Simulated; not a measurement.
Cu3N (ReO3 type, space group Pm-3m)

```
Cu3N
1.0
    3.82686     0.00000     0.00000
    0.00000     3.82686     0.00000
    0.00000     0.00000     3.82686
N Cu
1 3
Direct
  0.00000   0.00000   0.00000
  0.50000   0.00000   0.00000
  0.00000   0.00000   0.50000
  0.00000   0.50000   0.00000
```

In this cell atom 2 (Cu, nearest neighbour N at 1.913 Å; its periodic images, 3.8 Å or more away, move with it) is moved by u·(1.000, 0.000, 0.000) + v·(0.000, 0.000, 1.000); the rest is frozen.

Computed with PBE (plane waves to 420 eV, PAW, scalar-relativistic). k mesh 7×7×7 (Γ-centred), Fermi-Dirac smearing 0.05 eV. Energies are smeared free energies. Cu3N is run without spin polarisation. Cu3N was relaxed with its symmetry unable to fall.

Changes of ΔE (meV/cell) from the point u = 0.000 Å, v = 0.000 Å when one coordinate moves alone (two changes are said to add if the coupling is within 5 % of the smaller one, nearly so within 20 %):

```json
[
 {"point": "u = 0.000 Å, v = -0.290 Å", "change": "90.5"},
 {"point": "u = 0.000 Å, v = -0.145 Å", "change": "20.4"},
 {"point": "u = -0.290 Å, v = 0.000 Å", "change": "975.8"},
 {"point": "u = -0.145 Å, v = 0.000 Å", "change": "213.5"},
 {"point": "u = 0.145 Å, v = 0.000 Å", "change": "213.5"},
 {"point": "u = 0.290 Å, v = 0.000 Å", "change": "975.8"},
 {"point": "u = 0.000 Å, v = 0.145 Å", "change": "20.4"},
 {"point": "u = 0.000 Å, v = 0.290 Å", "change": "90.5"}
]
```

Question: Do the two effects add at u = -0.145 Å, v = -0.145 Å? Give the computed change.

Answer: The sum of the single changes is 213.5 + (20.4) = 233.9; the calculation gives 230.2, so the coupling contributes -3.7 (under 20 % of the smaller single change, nearly additive).

Question: Do the two effects add at u = 0.290 Å, v = -0.145 Å? Give the computed change.

Answer: The sum of the single changes is 975.8 + (20.4) = 996.2; the calculation gives 976.7, so the coupling contributes -19.5 (over 20 % of the smaller single change, not additive).

Question: Do the two effects add at u = -0.290 Å, v = 0.290 Å? Give the computed change.

Answer: The sum of the single changes is 975.8 + (90.5) = 1066.3; the calculation gives 997.1, so the coupling contributes -69.2 (over 20 % of the smaller single change, not additive).

(For displaced atoms, the force is minus the slope of the energy, and its curvature is a force constant, which sets phonon frequencies.)
